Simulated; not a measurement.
With the unnamed program at the PBE level (PAW), Nb2C in the trigonal phase (P-3m1; Nb on 2d, C on 1a) relaxes to a = 3.138 Å, c = 4.988 Å. C has 6 nearest neighbours from 2.20 Å (octahedral). Its formation energy from the elements is -0.50 eV/atom, with no fitted shifts.

Electronic character: metallic (no gap). Gap from PBE with spin–orbit coupling: none (metallic).

The bulk modulus is 218 GPa. The relaxed-ion elastic constants in GPa are C11 = 404, C12 = 140, C13 = 119, C14 = -48.0, C33 = 406, C44 = 49.3. The elastic constants imply a Debye temperature near 438 K. The highest mode at Γ lies at 610 cm⁻¹. Bader charges are Nb +0.89, C -1.78 e.

The first step of the workflow began from a Materials Project structure, measured or hypothetical; the Crystallography Open Database copy checked does not list it. Its standing as an ambient phase is unchecked. The PBE relaxation kept the symmetry of its start; of distortions, only those at the zone centre were tested. The run is not spin-polarised. As this level gives no gap, shear constants depend on the k-mesh and smearing (Fermi–Dirac, 0.1 eV here). As this level gives no gap, phonon frequencies hold no LO–TO term and depend on the k-mesh and smearing (Fermi–Dirac, 0.1 eV here). The references are the lowest solids computed at this level, not always the standard phases. Spin–orbit coupling is left out wherever it is not named.

Potentials: the later of the program's two PAW sets.
